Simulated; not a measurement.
MoS2 with phosphorus replacing Mo, one structure, two calculations

Cell: a supercell of MoS2 (space group P6_3/mmc) built from a COD entry, with the ions relaxed around the defect (PBE).

Space group P-6m2 (No. 187); a = 9.5070, c = 12.3240 Å, γ = 120.00°.

| site | Wyckoff | site symmetry | x | y | z |
| --- | --- | --- | --- | --- | --- |
| P | 1a | -6m2 | 0.0000 | 0.0000 | 0.0000 |
| Mo2 | 6l | m.. | 0.0009 | 0.3403 | 0.0000 |
| Mo6 | 1c | -6m2 | 0.3333 | 0.6667 | 0.0000 |
| Mo8 | 1e | -6m2 | 0.6667 | 0.3333 | 0.0000 |
| Mo10 | 3k | mm2 | 0.1111 | 0.8889 | 0.5000 |
| Mo12 | 3k | mm2 | 0.1110 | 0.5555 | 0.5000 |
| Mo14 | 3k | mm2 | 0.4443 | 0.2222 | 0.5000 |
| S19 | 2g | 3m. | 0.0000 | 0.0000 | 0.3735 |
| S20 | 12o | 1 | 0.0000 | 0.3333 | 0.3734 |
| S24 | 2h | 3m. | 0.3333 | 0.6667 | 0.3736 |
| S26 | 2i | 3m. | 0.6667 | 0.3333 | 0.3735 |
| S28 | 6n | .m. | 0.1096 | 0.8904 | 0.8797 |
| S30 | 6n | .m. | 0.1135 | 0.5568 | 0.8709 |
| S32 | 6n | .m. | 0.4440 | 0.2220 | 0.8736 |

One atom of each set is listed.

First run. All values are calculated (DFT, PBE, plane waves and PAW, scalar-relativistic, 420 eV cutoff, Γ-centred 3×3×2 k-points, Fermi–Dirac smearing 0.01 eV, cell charge +1), not measured.

```csv
site,V_zz (10²¹ V/m²),η
P,-1.64,0.00
Mo2,-8.87,0.46
Mo6,-7.35,0.00
Mo8,-8.40,0.00
Mo10,-7.29,0.00
Mo12,-7.27,0.00
Mo14,-7.20,0.01
S19,-5.29,0.00
S20,-5.02,0.00
S24,-4.98,0.00
S26,-5.02,0.00
S28,-6.21,0.80
S30,-4.48,0.22
S32,-5.76,0.19
```

Second run. The same atoms and settings, except that the functional is r2SCAN and the cutoff is 500 eV.

Task: What does the second run give?

Result: 

| site | V_zz | η | change of V_zz |
| --- | --- | --- | --- |
| P | -1.61 | 0.00 | +0.03 |
| Mo2 | -9.20 | 0.41 | -0.33 |
| Mo6 | -7.44 | 0.00 | -0.09 |
| Mo8 | -8.58 | 0.00 | -0.18 |
| Mo10 | -7.38 | 0.00 | -0.09 |
| Mo12 | -7.36 | 0.00 | -0.09 |
| Mo14 | -7.29 | 0.01 | -0.09 |
| S19 | -5.37 | 0.00 | -0.08 |
| S20 | -5.10 | 0.00 | -0.08 |
| S24 | -5.08 | 0.00 | -0.10 |
| S26 | -5.10 | 0.00 | -0.08 |
| S28 | -6.47 | 0.86 | -0.26 |
| S30 | -4.55 | 0.20 | -0.07 |
| S32 | -5.85 | 0.19 | -0.09 |

The largest change of V_zz is on Mo2, from -8.87 to -9.20. In per cent, |V_zz| changes by +1 to +4 on Mo, +1 to +4 on S (all sites that start above 2).

The run isn't spin-polarised, and a state with spin may lie lower. The defect repeats with the cell of 54 atoms, so it feels its images: sites between two images don't show the values beside a lone defect, and zeros or small values of η there can come from the images' arrangement. Mo and S carry a gradient in the pure host already, so the values there aren't the defect's effect alone. The relaxation keeps the site symmetry -6m2 of the start, so the impurity can't leave its site; a distortion that would localise the partly filled state isn't explored. A uniform background compensates the cell's charge. The defect cell has no gap above 0.1 eV on its mesh, so the values can hang on the smearing and the k-mesh. Without spin–orbit coupling (the program notes it for Mo) the gradients can shift by some per cent, and by up to a factor of two, as the program warns.

Of two timed runs behind this (inputs of 54 atoms), the shorter took 3.6 min of wall time and the longer 5.8 min, on 4 threads of Arm Neoverse V1. Launch command: `dft run input.yaml --threads 4 --pin off --max-ram 8192MiB --backend cpu --events-out ev --progress --plain --runs-dir out`. The machines were shared with other jobs. The program was a development build.
